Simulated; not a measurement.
PtS₂:
```xyz
3
Lattice="1.7631 1.0179 5.2232 -1.7631 1.0179 5.2232 0.0000 -2.0359 5.2232" Properties=species:S:1:pos:R:3 pbc="T T T"
Pt     0.0000     0.0000     0.0269
S      0.0000     0.0000    11.8089
S      0.0000     0.0000     9.0565
```

Relaxed with PBE. Special points in fractions of this cell's reciprocal vectors: Γ (0.000, 0.000, 0.000); T (0.500, 0.500, 0.500); H2 (0.808, 0.192, 0.500); H0 (0.500, -0.192, 0.192); L (0.500, 0.000, 0.000); S0 (0.346, -0.346, 0.000); S2 (0.654, 0.000, 0.346); F (0.500, 0.000, 0.500).

**Question.** List the band energies nearest the Fermi level at these points for PBE in a plane-wave PAW code.

**Answer.** In eV from the Fermi level; about four levels below and three above (degenerate sets whole), none deeper than 8.9 eV; points with the same levels are listed once.

```csv
k,below,above
Γ,-4.68 -4.68 -2.64 -0.17 -0.17,0.32 0.70 0.70
T,-4.63 -4.63 -2.78 -1.93,0.23 0.23 0.31 0.31
H2,-3.50 -3.10 -2.87 -0.79,0.28 1.30 4.99
L,-3.08 -2.40 -2.14 -1.54,0.66 1.11 3.64
S0,-3.41 -3.17 -3.13 -0.79,0.31 1.31 4.72
F,-3.25 -2.74 -2.13 -1.94,0.42 1.62 4.38
```

Space group R3m. A made-up cell: these elements were put on the sites of a structure type; neither database checked (COD, Materials Project) lists it. COD files the formula under space group No. 164, so this cell is another polymorph or a model. Its standing as an ambient phase is unchecked. The PBE relaxation kept the symmetry of its start; whether a distortion lowers the energy is not shown. The run is not spin-polarised. A crystal of weakly bound layers computed without a dispersion correction: the cell and the soft elastic constants depend strongly on that. Spin–orbit coupling is left out wherever it is not named.

Potentials: the later of the program's two PAW sets.
